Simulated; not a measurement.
BPd₅: rattling a relaxed structure

It was reached by relaxing an invented guess, and it needn't be the stable form of this composition.

All numbers below come from an electronic-structure code, DFT PBE, scalar-relativistic, plane waves, PAW. Plane waves to 420 eV, a k mesh through Γ of 8×8×10 on the computed 6-atom cell and Gaussian smearing (0.10 eV); no spin polarisation.

The cell below (6 atoms, space group P-4 (No. 81)) is relaxed within its symmetry.

```cif
data_structure
_symmetry_space_group_name_H-M 'P 1'
_symmetry_Int_Tables_number 1
_cell_length_a 5.2805
_cell_length_b 5.2805
_cell_length_c 4.1939
_cell_angle_alpha 90.000
_cell_angle_beta 90.000
_cell_angle_gamma 90.000
_cell_volume 116.94
loop_
_atom_site_label
_atom_site_type_symbol
_atom_site_fract_x
_atom_site_fract_y
_atom_site_fract_z
_atom_site_occupancy
B1 B 0.00000 0.00000 0.00000 1
Pd1 Pd 0.80565 0.32687 0.06551 1
Pd2 Pd 0.19435 0.67313 0.06551 1
Pd3 Pd 0.32687 0.19435 0.93449 1
Pd4 Pd 0.67313 0.80565 0.93449 1
Pd5 Pd 0.00000 0.00000 0.50000 1
```

For the test a repeat of it with 12 atoms (edges 4.19, 5.28, 10.56 Å) was strained at random (σ = 1.5 % a component), the atoms were moved at random (σ = 0.05 Å), and all was relaxed again on a coarse 6×4×2 mesh (in the run’s order of axes) with 0.20 eV smearing, with no symmetry imposed.

Q: Is the structure stable against such a distortion?

A: It doesn't return. The energy falls by 547 meV/atom on that mesh, the volume changes by -26.7 %, and the end has space group I4/m (No. 87) at a loose tolerance. Relaxed again on a 10×10×10 mesh with 0.10 eV smearing, the new structure lies 547 meV/atom below the first (mesh in the axes of the run's cell; the cell below is made exact in the group named). Space group I4/m (No. 87), tetragonal, a = 6.348 Å, c = 4.250 Å. Around B lie 6 Pd at 2.05–2.12 Å; Pd on a site of symmetry m is surrounded by 1 B at 2.05 Å and 12 Pd at 2.76–2.95 Å; around Pd on a site of symmetry 4/m lie 2 B at 2.12 Å and 12 Pd at 2.82–2.95 Å.

```cif
data_structure
_symmetry_space_group_name_H-M 'I4/m'
_symmetry_Int_Tables_number 87
_cell_length_a 6.3479
_cell_length_b 6.3479
_cell_length_c 4.2496
_cell_angle_alpha 90.000
_cell_angle_beta 90.000
_cell_angle_gamma 90.000
_cell_volume 171.24
loop_
_atom_site_label
_atom_site_type_symbol
_atom_site_symmetry_multiplicity
_atom_site_Wyckoff_symbol
_atom_site_fract_x
_atom_site_fract_y
_atom_site_fract_z
_atom_site_occupancy
B1 B 2 b 0.00000 0.00000 0.50000 1
Pd1 Pd 8 h 0.19308 0.59943 0.00000 1
Pd2 Pd 2 a 0.00000 0.00000 0.00000 1
```

Wall times, where recorded: PBE single point (12 atoms), 11 s; PBE cell relaxation (3 runs, 6 to 12 atoms), 38 s to 5.8 min each. They ran on 4 threads of Arm Neoverse V2. Launch command: `dft run input.yaml --threads 4 --pin off --max-ram 8192MiB --backend cpu --events-out ev --progress --plain --runs-dir out`. Each time covers all that its run computed. The hosts were shared, so the times are rough. The program was a development build.
